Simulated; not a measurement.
## Dy3C: balancing the decomposition

Level of theory: DFT PBE, scalar-relativistic, plane waves, PAW, and for the lanthanide a 4f-in-core norm-conserving potential. All cells share a 630 eV cutoff and Γ-centred k meshes spaced about 0.3 Å⁻¹ or finer (0.25 for metals, 2π included). No spin polarisation.

The zero of energy is the elements' standard structures at the same level; no fitted shifts are applied.

Temperature and zero-point effects are left out. In Dy3C I4/mmm an odd number of valence electrons (the lanthanide is held trivalent, its 4f shell in the core) allows no gap without spin; another valence of the lanthanide, a larger cell or a magnetic state could open one. The reference form of C is held partly by dispersion forces, which this level lacks.

A trial structure of Dy3C (reached from: random cell; relaxed: space group I4/mmm (No. 139), a = 3.617 Å, c = 14.705 Å) has a formation energy of -0.122 eV/atom. At its composition the lowest mixture among the elements and 4 reference phases computed alike (others may be missing) consists of these:

```tsv
phase	source	ΔE_f (eV/atom)
Dy (solid)	element	0.000
Dy2C (R-3m)	Materials Project	-0.283
```

Problem. Write the balanced decomposition and find its energy per atom, per formula unit and per mole of formula units.

Solution. Balancing Dy and C gives Dy3C → Dy + Dy2C. The left side holds 4 atoms, and the products take 1/4 (Dy) and 3/4 (Dy2C) of them. The mixture therefore lies at 1/4 × (0.000) + 3/4 × (-0.283) = -0.212 eV/atom. The reaction energy is -0.212 − (-0.122) = -0.090 eV/atom. Times 4 atoms that is -0.360 eV per Dy3C, and times 96.485 it is -35 kJ per mole of Dy3C. Decomposition is downhill, so the trial structure is unstable against this mixture.

The lanthanide is trivalent by construction, without f bands, f moments or other valences. The reference runs of the other elements, and any phases without the lanthanide, used 420 eV, which shifts energies against them by under 10 meV/atom. The lanthanide's reference is the lowest of its hcp, dhcp and fcc cells.
